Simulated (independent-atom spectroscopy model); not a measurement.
Calculated for a thin film: kinematic factor at the mean atomic weight, Rutherford cross section in the laboratory frame with L'Ecuyer screening, area = atoms × cross section. Energy loss, isotope splitting and nuclear resonances are left out, resolution is ideal, and atoms about as light as the ion give no peak. Conditions: 0.3 MeV ¹H ions, scattering angle 160°.

**Question.** Which composition gives this spectrum?

```
energy (keV)  relative intensity
       279.4                 2.5
       290.5                20.4
       293.5               100.0
```

In this model the signal per atom, relative to the largest, is 0.125 for the peak at 279.4, 0.511 for the peak at 290.5, 1.00 for the peak at 293.5.

A. Hf₅MnSb₂
B. Hf₁₀MnSb
C. Hf₁₀MnSb₅
D. Hf₁₀MnSb₂

**Answer.** A. Assignments: 279.4 Mn, 290.5 Sb, 293.5 Hf. Intensity over signal per atom gives Mn 2.5/0.125 ≈ 20, Sb 20.4/0.511 ≈ 40, Hf 100.0/1.00 ≈ 100, in the ratio 1 : 2 : 5.
